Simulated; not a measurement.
antiAuCu3-structured Ac₃Zn

Computed with an electronic-structure code (plane waves, PAW, 600 eV cutoff): PBEsol, scalar-relativistic, no spin polarisation, 6×6×6 k-mesh, Gaussian smearing of 0.05 eV; PAW files: the program's generated set soft_2.

```
CELL_PARAMETERS angstrom
5.16124 0.00000 0.00000
0.00000 5.16124 0.00000
0.00000 0.00000 5.16124
ATOMIC_POSITIONS crystal
Ac 0.00000 0.50000 0.50000
Ac 0.50000 0.50000 0.00000
Ac 0.50000 0.00000 0.50000
Zn 0.00000 0.00000 0.00000
```

The start was a prototype's sites filled with these elements, not a measured cell.

The cell is relaxed to zero pressure at this level.

Path: Γ–X–M–Γ–R–X | R–M, with Γ = (0.000, 0.000, 0.000), X = (0.000, 0.500, 0.000), M = (0.500, 0.500, 0.000), R = (0.500, 0.500, 0.500) in reciprocal vectors of the calculation's cell.

Q: Is it a metal or an insulator, and if it has a gap, where are the band edges on this path?

A: A metal: bands cross the Fermi level.

Levels between -6 and 6 eV from the Fermi level at the path's named points:
| point | below E_F (eV) | above E_F (eV) |
| --- | --- | --- |
| Γ | -5.29 -3.13 -1.01 -1.01 -0.85 -0.85 -0.85 | 1.67 1.67 1.67 3.10 3.51 3.72 3.72 3.72 4.25 4.25 4.25 4.63 4.63 4.63 5.04 5.04 5.04 5.83 5.83 5.83 |
| X | -3.67 -2.64 -1.32 -0.55 -0.24 -0.24 | 0.93 1.50 1.58 1.82 1.85 1.85 2.44 2.62 2.68 2.68 4.68 4.68 4.89 4.89 5.51 5.51 5.52 5.52 5.54 5.59 5.65 5.96 |
| M | -3.46 -1.21 -1.21 -1.06 | 0.03 0.03 0.37 1.09 1.65 1.65 1.76 2.45 2.66 2.66 2.74 3.10 4.46 4.51 4.73 4.73 5.16 5.16 5.31 5.36 5.49 5.51 5.63 5.66 5.66 5.96 |
| R | -4.43 -1.54 -1.54 -1.54 | 1.09 1.09 1.09 1.67 1.67 1.67 2.28 3.08 3.08 3.08 3.30 3.30 3.30 4.12 4.35 4.35 4.57 4.57 4.57 4.73 4.73 5.27 5.78 5.78 5.78 |

The calculation's cell holds 75 valence electrons, an odd number. Without magnetic order each band takes two, so one stays part-filled and the crystal must be a metal.

It took of the order of 2.5 core-minutes on a shared host.

Scalar-relativistic only: spin–orbit splittings of the heavy atoms' levels are missing.
